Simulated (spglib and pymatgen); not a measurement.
SbSI structure problem

```yaml
crystal:
  lattice:
    - [8.84452, 0.00000, 0.00000]
    - [0.00000, 4.10202, 0.00000]
    - [0.00000, 0.00000, 10.50935]
  atoms:
    - { symbol: Sb, position: [0.60846, 0.75000, 0.37575] }
    - { symbol: Sb, position: [0.39154, 0.25000, 0.62425] }
    - { symbol: Sb, position: [0.89154, 0.25000, 0.87575] }
    - { symbol: Sb, position: [0.10846, 0.75000, 0.12425] }
    - { symbol: S, position: [0.84734, 0.75000, 0.03998] }
    - { symbol: S, position: [0.15266, 0.25000, 0.96002] }
    - { symbol: S, position: [0.65266, 0.25000, 0.53998] }
    - { symbol: S, position: [0.34734, 0.75000, 0.46002] }
    - { symbol: I, position: [0.01400, 0.75000, 0.67829] }
    - { symbol: I, position: [0.98600, 0.25000, 0.32171] }
    - { symbol: I, position: [0.48600, 0.25000, 0.17829] }
    - { symbol: I, position: [0.51400, 0.75000, 0.82171] }
```

### Question
Give it as an XYZ file.

### Answer

```xyz
12
Lattice="8.8445 0.0000 0.0000 0.0000 4.1020 0.0000 0.0000 0.0000 10.5093" Properties=species:S:1:pos:R:3 pbc="T T T"
Sb     5.3815     3.0765     3.9489
Sb     3.4630     1.0255     6.5605
Sb     7.8852     1.0255     9.2036
Sb     0.9593     3.0765     1.3058
S      7.4943     3.0765     0.4202
S      1.3502     1.0255    10.0892
S      5.7725     1.0255     5.6748
S      3.0721     3.0765     4.8345
I      0.1238     3.0765     7.1284
I      8.7207     1.0255     3.3810
I      4.2984     1.0255     1.8737
I      4.5461     3.0765     8.6356
```

Coordinates from mp-23041 of the Materials Project (computed, not measured). Worked out with spglib and pymatgen to 0.01 Å.
